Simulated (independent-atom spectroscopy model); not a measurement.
## X-ray reflectivity of W / Be / SrTiO₃

Model calculation of the specular X-ray reflectivity by Parratt recursion with Névot-Croce roughness and Henke factors; no beam divergence or background; θ is the grazing angle of incidence, not 2θ. Photon energy 8047.8 eV; layers from the top.

```
 layer  density (g/cm³)  thickness (nm)  roughness of its top (nm)
     W            16.44            4.75                       0.43
    Be             1.57            52.6                       0.82
SrTiO₃             5.12       substrate                        0.7
```

(θ (°), log₁₀ R): (0.070, -0.01), (0.090, -0.02), (0.110, -0.02), (0.130, -0.02), (0.150, -0.03), (0.170, -0.03), (0.190, -0.03), (0.210, -0.05), (0.230, -0.04), (0.250, -0.05), (0.270, -0.16), (0.290, -0.05), (0.310, -0.10), (0.330, -0.33), (0.350, -0.14), (0.370, -0.18), (0.390, -0.32), (0.410, -0.29), (0.430, -0.26), (0.450, -0.36), (0.470, -0.46), (0.490, -0.41), (0.510, -0.43), (0.530, -0.57), (0.550, -0.63), (0.570, -0.59), (0.590, -0.66), (0.610, -0.82), (0.630, -0.85), (0.650, -0.83), (0.670, -0.95), (0.690, -1.12), (0.710, -1.12), (0.730, -1.13), (0.750, -1.30), (0.770, -1.49), (0.790, -1.46), (0.810, -1.50), (0.830, -1.74), (0.850, -1.93)

The reflectivity stays below one half from 0.45° on. Away from its ends the grid shows 7 minima deeper than 0.02 in log₁₀ R, and log₁₀ R is -1.9 at 0.85°. Above the critical angle this step would barely resolve the fastest fringes.
